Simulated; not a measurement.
Input and command of a calculation (plane waves; scalar-relativistic PAW potentials unless the input names others):

```yaml
crystal:
  lattice:
    - [1.5084107389, 0.8708813462, 6.2350068793]
    - [-1.5084107389, 0.8708813462, 6.2350068793]
    - [0.0, -1.7417626923, 6.2350068793]
  atoms:
    - { symbol: Cr, position: [0.5, 0.5, 0.5], spin: 3.0 }
    - { symbol: Ag, position: [0.0, 0.0, 0.0] }
    - { symbol: O, position: [0.1137856655, 0.1137856655, 0.1137856655] }
    - { symbol: O, position: [0.8862143345, 0.8862143345, 0.8862143345] }
basis:
  ecutwfc: 500
kpoints:
  mp_grid: { grid: [12, 12, 12] }
hamiltonian:
  xc: r2scan
scf:
  occupations: { method: fermi_dirac, width: 0.3 }
  n_extra_bands: 0
  max_iter: 60
output:
  forces: true
  eigenvalues: true
  stress: true
magnetization:
  spin_polarized: true
```

```bash
dft run input.yaml --threads 1 --pin off --max-ram 2560MiB --backend cpu --events-out ev --progress --plain --runs-dir out
```

Problem. What will the program do with this input?

Solution. The program refuses it, because of too few bands (scf.n_extra_bands: not typed → 0). Also changed, but not at fault: scf.occupations: {"method": "gaussian", "width": 0.02} → {"method": "fermi_dirac", "width": 0.3}. With the sound run's settings it is accepted.

Abridged log:
```
Error: inconsistent input (scf.n_extra_bands): n_bands = 23 cannot host the net starting moment |Σ_I m_I| = 3.0000 μB: with N_el = 45 the majority spin channel must hold (N_el + |M|)/2 = 24.0000 electrons at no more than one per band — at least 24 bands (23 bands cap the reachable moment at 2·n_bands − N_el = 1.0000 μB); raise scf.n_extra_bands until at least 24 bands are solved (omitted, it auto-derives to 31)
```

Cost: 1 run of about 0.0055 core-minutes, on Intel Xeon Platinum 8259CL (Skylake/Cascade Lake) (shared hosts).